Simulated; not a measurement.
# BaSr: stable or not

The structure comes from a generated guess, relaxed at this level; another structure or a mixture of phases may lie lower.

Level of theory: DFT PBE, scalar-relativistic, plane waves, PAW. Settings of the last relaxation (2-atom cell): 420 eV, 12×12×8 k points, Gaussian smearing of 0.10 eV, no spin polarisation.

```xyz
2
Lattice="4.3522 0.0000 0.0000 -2.1761 3.7691 0.0000 0.0000 0.0000 7.1913" Properties=species:S:1:pos:R:3 pbc="T T T"
Ba    2.1761    1.2564    3.5956
Sr    0.0000    0.0000    0.0000
```

The zero of energy is the elements' standard structures at the same level; no fitted shifts are applied.

**Question.** These tests were run: energy against the elements; phonons on a 3×3×1 q mesh. What do they show?

**Answer.**

| test | result |
| --- | --- |
| energy against the elements | +0.02 eV/atom |
| phonons on a 3×3×1 q mesh | no imaginary mode on the mesh |

It fails none of these tests outright. Whether a mixture of other phases lies lower isn't tested here. Undecided: energy against the elements (too near zero for this accuracy).

The k mesh leaves some 4 meV/atom of noise in the energy of each metallic cell. The cell is a metal run without spin; a magnetic state may lie lower. The run for the phonons used a 12×12×8 k mesh and Fermi–Dirac smearing of 0.15 eV.

Wall time of the runs, where recorded: PBE single point (2 atoms), 1.5 s; PBE cell relaxation (2 runs, 2 atoms), 19 to 43 s each; PBE phonon run, 8.6 min. They ran on one thread of Intel Xeon Platinum 8581C (Emerald Rapids). The times give a sense of scale, and aren't a controlled comparison. The hosts were shared, and the program was a development build.
